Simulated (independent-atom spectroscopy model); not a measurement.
Simulated ion backscattering from a thin film (Rutherford cross sections with L'Ecuyer screening, mean atomic weights, no energy loss or resonances); ideal resolution, and atoms about as light as the ion give no peak. Conditions: 3 MeV ⁷Li ions, scattering angle 170°.

Q: Which composition gives this spectrum?

```tsv
energy (keV)	relative intensity
463	3.6
1606	11.8
2473	100.0
```

In this model the signal per atom, relative to the largest, is 0.0118 for the peak at 463, 0.118 for the peak at 1606, 1.00 for the peak at 2473.

A. Nd₂ScO₅
B. Nd₂Sc₂O₃
C. NdScO₃
D. Nd₂ScO₆

A: C. Assignments: 463 O, 1606 Sc, 2473 Nd. Intensity over signal per atom gives O 3.6/0.0118 ≈ 300, Sc 11.8/0.118 ≈ 100, Nd 100.0/1.00 ≈ 100, in the ratio 3 : 1 : 1.
